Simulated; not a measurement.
SiC in space group P6_222 (No. 180; Si on 3d, C on 3c) at seven volumes, PBEsol (plane waves, PAW), shape and atoms relaxed at each. One row is withheld.

```tsv
V (Å³/atom)	P (GPa)	gap on the k-mesh (eV)
8.680	26.05	0.59
8.966	16.06	0.66
9.252	7.43	0.71
9.539	-0.01	0.77
9.825	-6.44	0.81
10.111	?	?
10.397	-16.73	0.89
```

Problem. Fit the shown pressures and predict the withheld one.

Solution. P = (3/2)B₀(x^(7/2) − x^(5/2))[1 + (3/4)(B′ − 4)(x − 1)] with x = (V₀/V)^(2/3). Least squares on the six rows gives V₀ = 9.538 Å³/atom, B₀ = 230 GPa, B′ = 3.91. At V = 10.111, x = 0.9619 and P = -11.97 GPa. The run itself gave -11.97 GPa.

Problem. Do the same for the gap.

Solution. A parabola in y = ln(V/V₀) gives E_g = 0.77 + (1.6)y + (-2)y² eV, with coefficients rounded for print; the unrounded fit gives 0.85 eV at y = 0.0583. The run gave 0.85 eV.

The start of the workflow was typed in or built on a structure type; neither database checked (COD, Materials Project) lists it. It is not the phase usual at ambient conditions (space group No. 186, 216). The cell was relaxed with PBEsol under the symmetry of its start; phonons on a q-mesh show no instability. Its formation energy is positive at this level, so the phase is at best metastable against the elements.

Potentials: the later of the program's two PAW sets.
